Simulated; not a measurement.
Input and command of a calculation (plane waves; scalar-relativistic PAW potentials unless the input names others):

```yaml
crystal:
  lattice:
    - [-1.7554374734, -3.0405068934, 0.0]
    - [0.0, 0.0, -4.9626274918]
    - [4.2981282499, -2.4815255021, 0.0]
  atoms:
    - { symbol: In, position: [0.0, 0.75, 0.2495832809] }
    - { symbol: Sc, position: [0.5, 0.75, 0.7496107527] }
    - { symbol: In, position: [0.0, 0.25, 0.7504167191] }
    - { symbol: Sc, position: [0.5, 0.25, 0.2503892473] }
basis:
  ecutwfc: 420
kpoints:
  mp_grid: { grid: [12, 8, 8] }
hamiltonian:
  xc: pbesol
scf:
  occupations: { method: fixed }
  max_iter: 60
output:
  forces: true
  eigenvalues: true
  stress: true
```

```bash
dft run input.yaml --threads 1 --pin off --max-ram 2560MiB --backend cpu --events-out ev --progress --plain --runs-dir out
```

Abridged log:
```
Basis set: ecut = 420 eV, 1687 PW (Γ), exchange–correlation on 48×72×72 points (8 copies of the dense FFT grid, shifted against one another)
Bands: 29, of which v1, the nominal top of the filled ones, is band 24 counted from 1 (23 counted from 0)
Symmetry: 8 space group operations
k-points: 175 of 768
SCF iter   1: F=—  HF=-15275.469618 eV  |F-HF|=—  |Δ(HF+E_count)|=         —  Δρ=3.12e-3  dr2=5.89e-3  ethr=1.77e-3  ⟨swp⟩=4.6  Hψ=19358  notcnv=0  defer=342
SCF iter   2: F=—  HF=-15275.467015 eV  |F-HF|=—  |Δ(HF+E_count)|=   2.60e-3  Δρ=1.05e-3  dr2=7.26e-4  ethr=1.23e-5  ⟨swp⟩=2.0  Hψ=9636  notcnv=0  defer=515
SCF iter   3: F=—  HF=-15275.466856 eV  |F-HF|=—  |Δ(HF+E_count)|=   1.59e-4  Δρ=2.93e-4  dr2=6.37e-5  ethr=1.51e-6  ⟨swp⟩=2.0  Hψ=8056  notcnv=0  defer=519
SCF iter   4: F=—  HF=-15275.466799 eV  |F-HF|=—  |Δ(HF+E_count)|=   5.66e-5  Δρ=2.91e-5  dr2=3.79e-7  ethr=1.33e-7  ⟨swp⟩=2.0  Hψ=5832  notcnv=0  defer=189
SCF iter   5: F=-15275.466799 eV  HF=-15275.466799 eV  |F-HF|=1.69e-8  |Δ(HF+E_count)|=   9.90e-8  Δρ=7.28e-6  dr2=4.17e-8  ethr=7.89e-10  ⟨swp⟩=2.0  Hψ=9100  notcnv=0  defer=188
SCF iter   6: F=-15275.466799 eV  HF=-15275.466799 eV  |F-HF|=3.76e-9  |Δ(HF+E_count)|=   2.35e-9  Δρ=2.24e-6  dr2=5.21e-9  ethr=8.69e-11  ⟨swp⟩=7.6  Hψ=24480  notcnv=0
SCF 1 converged in 6 iterations: F = -15275.466799 eV  dr2 = 5.21e-9
SCF converged after 6 iterations
Free energy (F): -15275.466799 eV
Harris-Foulkes:  -15275.466799 eV  (|F-HF|=3.76e-9)
Internal energy: -15275.466799 eV  (E = F + TS)
E sigma→0 (E₀):  -15275.466799 eV
Fermi energy:    12.204095 eV
--- Forces (eV/Å), atoms counted from 1 ---
  atom   1  In     0.00009771    -0.00005641     0.00000000
  atom   2  Sc    -0.00124919     0.00072122     0.00000000
  atom   3  In    -0.00009771     0.00005641     0.00000000
  atom   4  Sc     0.00124919    -0.00072122     0.00000000
--- Stress (GPa, compression-positive) ---
       -0.267853      -0.065948       0.000000
       -0.065948      -0.344003       0.000000
        0.000000       0.000000      -0.221416
  P = ⅓ Tr σ = -0.2778 GPa (-2.778 kbar)
```

Task: Find the fault.

Result: The fault is fixed occupations on a metal: they fill the same number of bands at every k-point, while the true filling differs from point to point (scf.occupations: {"method": "gaussian", "width": 0.1} → {"method": "fixed"}, the first being the value of the sound run). Setting it back cures it. The run converged all the same, with an energy at zero smearing 5.40 meV/atom above the reference's, pressure -0.28 GPa, largest force 0.001 eV/Å, no gap on the mesh, so convergence alone doesn't show that an input is right. A reference run on usual settings, whose relaxation ended at this geometry, converged, and the end of its own relaxation has pressure -0.01 GPa, largest force 0.001 eV/Å, no gap on the mesh.

The run took 27 s on 1 thread of AMD EPYC 7R43 64-Core Processor (Zen 3) (shared host), peak memory 0.64 GiB.